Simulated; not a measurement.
A starting guess for HfScTaN3:

```
CELL_PARAMETERS angstrom
      3.20000     0.00000     0.00000
     -1.60000     2.77128     0.00000
      0.00000     0.00000     7.86000
ATOMIC_POSITIONS crystal
  Hf 0.00000 0.00000 0.00000
  Sc 0.33333 0.66667 0.33333
  Ta 0.66667 0.33333 0.66667
  N  0.66667 0.33333 0.16667
  N  0.00000 0.00000 0.50000
  N  0.33333 0.66667 0.83333
```

**Question.** What pressure and largest force component does the unnamed program at the PBEsol level (PAW) find here?

**Answer.** -15.9 GPa and 0.64 eV/Å.

**Question.** Cell and atoms are relaxed under the start's symmetry. What changes?

**Answer.** The volume shrinks by 6.0 % and the energy changes by -44 meV/atom; space group P3m1. Structure at the end of this first relaxation, on a coarse k-mesh:
```
CELL_PARAMETERS angstrom
      3.14133     0.00000     0.00000
     -1.57066     2.72047     0.00000
      0.00000     0.00000     7.67042
ATOMIC_POSITIONS crystal
  Hf 0.00000 0.00000 0.99606
  Sc 0.33333 0.66667 0.33812
  Ta 0.66667 0.33333 0.66717
  N  0.66667 0.33333 0.16461
  N  0.00000 0.00000 0.50505
  N  0.33333 0.66667 0.82899
```

The start of the workflow was typed in or built on a structure type; neither database checked (COD, Materials Project) lists it. Whether it is the stable phase at ambient conditions was not checked. The PBEsol relaxation kept the symmetry of its start; its stability against distortions is not shown here. No spin polarisation was allowed. Spin–orbit coupling is left out wherever it is not named.

Potentials: the earlier of the program's two PAW sets. The files were generated under PBE; for other functionals the program regenerates the frozen cores, and for LDA and PBEsol the local potential too.
